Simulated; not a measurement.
LiI (rock salt, Fm-3m) at seven volumes, PBE in a plane-wave PAW code, scaled uniformly. One row is withheld.

```csv
V (Å³/atom),P (GPa),gap on the k-mesh (eV)
24.811,2.30,4.38
25.629,1.41,4.38
26.447,?,?
27.265,0.00,4.25
28.083,-0.55,4.14
28.901,-1.01,4.04
29.719,-1.41,3.94
```

Fit the shown pressures and predict the withheld one.

P = (3/2)B₀(x^(7/2) − x^(5/2))[1 + (3/4)(B′ − 4)(x − 1)] with x = (V₀/V)^(2/3). Least squares on the six rows gives V₀ = 27.267 Å³/atom, B₀ = 19.8 GPa, B′ = 4.41. At V = 26.447, x = 1.0206 and P = 0.65 GPa. The run itself gave 0.65 GPa.

Do the same for the gap.

A parabola in y = ln(V/V₀) gives E_g = 4.24 + (-2.7)y + (-11)y² eV; at y = -0.0305 that is 4.31 eV. The run gave 4.37 eV, so one smooth curve does not hold; the edges may move to other bands or points.

The PBE relaxation kept the symmetry of its start; phonons on a q-mesh show no instability. Spin–orbit coupling is left out wherever it is not named.

Potentials: the later of the program's two PAW sets.
